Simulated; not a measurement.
MnCo and its competing phases

Theory: DFT PBE, scalar-relativistic, plane waves, PAW. Settings: cutoff 420 eV, Γ-centred meshes spaced at most about 0.3 Å⁻¹, and about 0.25 Å⁻¹ or finer for metals (2π included), Gaussian smearing. Spin is collinear.

Energies over the elements count from the elements' standard structures at the same level, with no fitted energy shifts.

Temperature and zero-point effects are left out. Another magnetic order may lie lower.

The competitors are the elements and 3 reference phases of this chemical system (from databases or known types: Mn3Co, MnCo, MnCo3), relaxed at the same level; other known phases may be missing.

The candidate was reached from: random cell.

```cif
data_structure
_symmetry_space_group_name_H-M 'P6/mmm'
_symmetry_Int_Tables_number 191
_cell_length_a 2.4794
_cell_length_b 2.4794
_cell_length_c 4.7502
_cell_angle_alpha 90.000
_cell_angle_beta 90.000
_cell_angle_gamma 120.000
_cell_volume 25.29
loop_
_atom_site_label
_atom_site_type_symbol
_atom_site_symmetry_multiplicity
_atom_site_Wyckoff_symbol
_atom_site_fract_x
_atom_site_fract_y
_atom_site_fract_z
_atom_site_occupancy
Mn1 Mn 1 a 0.00000 0.00000 0.00000 1
Co1 Co 1 b 0.00000 0.00000 0.50000 1
```

Question: Is it stable, and against what?

Answer: Not the lowest form: another structure of the same formula lies lower. Its formation energy is 0.630 eV/atom. The lowest competing phase at this composition is this:

```csv
phase,space group,source,share of atoms,ΔE_f (eV/atom)
MnCo,Pm-3m (No. 221),Materials Project,1.0000,-0.004
```

The candidate lies 0.63 eV/atom above this phase. The candidate matches no cell in the subsets of the Crystallography Open Database and the Materials Project at hand. The margin is far too high for a likely synthesis. It carries parallel moments up to 2.5 μB.
